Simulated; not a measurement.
# NbP and its competing phases

All numbers below come from DFT PBE, scalar-relativistic, plane waves, PAW. All cells share a 420 eV cutoff and Γ-centred k meshes spaced at most about 0.3 Å⁻¹ (about 0.25 or finer for metals, 2π included). No spin polarisation.

Energies over the elements count from the elements' standard structures at the same level, with no fitted energy shifts. The references include black phosphorus.

These are static total energies at zero pressure. The reference form of P is held partly by dispersion forces, which this level lacks.

The competitors are the elements and 6 reference phases of this chemical system (from databases or known types: Nb2P, Nb3P, Nb5P3, Nb7P4, NbP, NbP2), relaxed at the same level; other known phases may be missing.

The candidate was reached from: MnAs type. This is a two-dimensional sheet: the third axis spans vacuum and isn't periodic.

```
Nb P
1.0
     4.24399    0.00000    0.00000
     0.00000    4.24399    0.00000
     0.00000    0.00000   29.79410
Nb P
2 2
Direct
  0.50000 0.50000 0.28529
  0.00000 0.00000 0.28529
  0.00000 0.50000 0.32837
  0.50000 0.00000 0.24221
```

Problem. Where does it stand against these competitors?

Solution. Not the lowest form: another structure of the same formula lies lower. Its formation energy is -0.182 eV/atom. The lowest competing phase at this composition is this:

| phase | space group | source | share of atoms | ΔE_f (eV/atom) |
| --- | --- | --- | --- | --- |
| NbP | I4_1md (No. 109) | Materials Project | 1.0000 | -1.039 |

The candidate lies 0.86 eV/atom above this phase. The rivals are bulk phases, so the margin includes the cost of making a free sheet.
